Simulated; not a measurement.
Al$_{2}$Cu in space group I4/mcm (No. 140; Cu on 4a, Al on 8h) is relaxed with PBEsol (plane waves, PAW). What lattice parameters of the conventional cell result?

a = 5.995 Å, c = 4.825 Å.

Give the free coordinates with the occupied sites.

In one choice of origin and axes:

```tsv
atom	site	symmetry	x	y	z
Cu	4a	422	0.0000	0.0000	0.2500
Al	8h	m.2m	0.3407	0.1593	0.0000
```

The PBEsol relaxation kept the symmetry of its start; of distortions, only those at the zone centre were tested. No spin polarisation was allowed. Axis ratios of metals converge slowly with the k-mesh, so a and c are less sure than the volume.

Potentials: the earlier of the program's two PAW sets. The files were generated under PBE; for other functionals the program regenerates the frozen cores, and for LDA and PBEsol the local potential too.
